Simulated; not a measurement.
Se (trigonal Se type), relaxed and computed with several functionals (plane waves, PAW).

| functional | a (Å) | c (Å) | V (Å³/atom) | gap (eV) |
|---|---|---|---|---|
| PBE+D3(BJ) | 4.065 | 5.131 | 24.47 | 0.46 |
| PBE | 4.524 | 5.044 | 29.80 | 1.03 |
| PBEsol | 4.037 | 5.123 | 24.10 | 0.39 |
| r²SCAN+D4 | 4.360 | 5.013 | 27.51 | 1.17 |
| r²SCAN | 4.507 | 4.989 | 29.25 | 1.33 |

Weakly bound layers, chains or molecules computed without a dispersion correction, so cells and soft constants are ill determined: Se, trigonal Se type with PBE; Se, trigonal Se type with PBEsol; Se, trigonal Se type with r²SCAN. All cells were relaxed under the symmetry of their starts (and spin orders); stability against distortions was not tested throughout. Scalar-relativistic: spin–orbit coupling is off unless named, which matters more the heavier the elements.

Potentials: the earlier of the program's two PAW sets. The files were generated under PBE; for other functionals the program regenerates the frozen cores, and for LDA and PBEsol the local potential too.

The program is a plane-wave DFT code.
